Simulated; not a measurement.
Structure relaxation, ZnCu

The start is a generated cell, ZnCu built in the AFLOW prototype AB_tI16_141_e_e (B_g, as in BMo). The structure is fully relaxed (lattice and positions, P = 0) with PBE (plane waves to 420 eV, PAW, scalar-relativistic). The first steps use a coarse 14×14×14 k-mesh.

Starting cell:
```yaml
crystal:
  lattice:
    - [-1.67308, 1.67308, 9.11905]
    - [1.67308, -1.67308, 9.11905]
    - [1.67308, 1.67308, -9.11905]
  atoms:
    - { symbol: Zn, position: [0.35200, 0.35200, 0.00000] }
    - { symbol: Zn, position: [0.39800, 0.89800, 0.50000] }
    - { symbol: Zn, position: [0.64800, 0.64800, 0.00000] }
    - { symbol: Zn, position: [0.10200, 0.60200, 0.50000] }
    - { symbol: Cu, position: [0.19600, 0.19600, 0.00000] }
    - { symbol: Cu, position: [0.55400, 0.05400, 0.50000] }
    - { symbol: Cu, position: [0.80400, 0.80400, 0.00000] }
    - { symbol: Cu, position: [0.94600, 0.44600, 0.50000] }
```

What pressure does the first self-consistent step give?

+44.5 GPa (positive: the cell is compressed).

What is the largest force in the starting geometry, and on which atom (counted from 1)?

9.68 eV/Å, on Zn1, Zn2, Zn3, Zn4 (atoms numbered as listed).

By how much does the energy per atom fall from start to end?

1.11 eV/atom.

Is the relaxed structure metallic? Give its gap.

Zero (metallic).

What does it relax into? Give the structure.


```cif
data_Cu8Zn8
_chemical_formula_sum 'Zn8 Cu8'
_space_group_name_H-M_alt 'I41/amd :1'
_space_group_IT_number 141
_space_group_name_Hall 'I 4bw 2bw -1bw'
_cell_length_a 3.59250
_cell_length_b 3.59250
_cell_length_c 17.89043
_cell_angle_alpha 90.000
_cell_angle_beta 90.000
_cell_angle_gamma 90.000
loop_
_atom_site_label
_atom_site_type_symbol
_atom_site_symmetry_multiplicity
_atom_site_Wyckoff_symbol
_atom_site_fract_x
_atom_site_fract_y
_atom_site_fract_z
_atom_site_occupancy
Zn1 Zn 8 e 0.00000 0.00000 0.31293 1
Cu1 Cu 8 e 0.00000 0.00000 0.17379 1
```
(The calculation used a cell of 8 atoms; values per cell refer to that cell.)

The space group stays I4₁/amd (No. 141) (the run could not lower it); the end is AFLOW prototype AB_tI16_141_e_e (B_g, as in BMo), with 8 atoms in the primitive cell. Final values are on a 18×18×18 k-mesh of the relaxed cell. No spin polarisation in the result.

The run could not lose the symmetry of its start: the end is stationary, and may be a saddle point rather than a minimum.

The relaxed structure here is a generated cell of ZnCu: the first start was made by placing the elements on the sites of a structure type, and the end was not matched to a known phase here, so it may be hypothetical. Known forms of ZnCu include space group No. 221.
